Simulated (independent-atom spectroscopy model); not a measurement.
# X-ray reflectivity of WSe₂ / SiO₂

Simulated: specular X-ray reflectivity by Parratt recursion with Névot-Croce roughness and Henke factors; no beam divergence or background; θ is the grazing angle of incidence, not 2θ. Photon energy 8047.8 eV; layers from the top.

```tsv
layer	density (g/cm³)	thickness (nm)	roughness of its top (nm)
WSe₂	8.49	4.3	0.11
SiO₂	2.2	substrate	0.34
```

(θ (°), log₁₀ R): (0.100, -0.02), (0.150, -0.03), (0.200, -0.05), (0.250, -0.29), (0.300, -0.46), (0.350, -0.62), (0.400, -0.77), (0.450, -0.92), (0.500, -1.07), (0.550, -1.23), (0.600, -1.39), (0.650, -1.56), (0.700, -1.73), (0.750, -1.93), (0.800, -2.13), (0.850, -2.36), (0.900, -2.62), (0.950, -2.91), (1.000, -3.25), (1.050, -3.60), (1.100, -3.81), (1.150, -3.73), (1.200, -3.56), (1.250, -3.42), (1.300, -3.32), (1.350, -3.27), (1.400, -3.24), (1.450, -3.24), (1.500, -3.26), (1.550, -3.30), (1.600, -3.36), (1.650, -3.43), (1.700, -3.53), (1.750, -3.64), (1.800, -3.77), (1.850, -3.92), (1.900, -4.10), (1.950, -4.29), (2.000, -4.48), (2.050, -4.63)

The reflectivity stays below one half from 0.3° on. Away from its ends the grid shows 1 minimum deeper than 0.02 in log₁₀ R, and log₁₀ R is -4.6 at 2.05°.
